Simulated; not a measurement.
The cell below is in an arbitrary setting: basis, origin, orientation and order of atoms are not standard.

```cif
data_Ga6N6
_chemical_formula_sum 'Ga6 N6'
_space_group_name_H-M_alt 'P 1'
_space_group_IT_number 1
_cell_length_a 8.03351
_cell_length_b 8.03351
_cell_length_c 3.13670
_cell_angle_alpha 101.258
_cell_angle_beta 101.258
_cell_angle_gamma 134.035
loop_
_space_group_symop_operation_xyz
  'x, y, z'
loop_
_atom_site_label
_atom_site_type_symbol
_atom_site_fract_x
_atom_site_fract_y
_atom_site_fract_z
_atom_site_occupancy
Ga1 Ga 0.81161 0.81182 0.88039 1
Ga2 Ga 0.14495 0.47848 0.38039 1
Ga3 Ga 0.22828 0.89515 0.38039 1
Ga4 Ga 0.31161 0.31182 0.88039 1
Ga5 Ga 0.64495 0.97848 0.38039 1
Ga6 Ga 0.72828 0.39515 0.38039 1
N1 N 0.97828 0.14515 0.38039 1
N2 N 0.89495 0.72848 0.38039 1
N3 N 0.06161 0.56182 0.88039 1
N4 N 0.39495 0.22848 0.38039 1
N5 N 0.56161 0.06182 0.88039 1
N6 N 0.47828 0.64515 0.38039 1
```

### Question
What is the symmetry of this crystal? Give space group, standard cell and sites.

### Answer
Hexagonal, point group 622, Pearson symbol hP6; the primitive cell holds 6 atoms. Sites, in one of the equivalent choices of origin:

Space group P6₄22 (No. 181); a = b = 3.137 Å, c = 7.396 Å, α = β = 90.00°, γ = 120.00°

```csv
atom,site,symmetry,x,y,z
Ga,3d,222,0.5000,0.0000,0.5000
N,3c,222,0.5000,0.0000,0.0000
```

Cell and atoms are relaxed ones (PBE+D3(BJ), not spin-polarised). The cell is a decorated prototype, which may or may not be a known phase. Analysis: spglib and pymatgen, 0.01 Å.
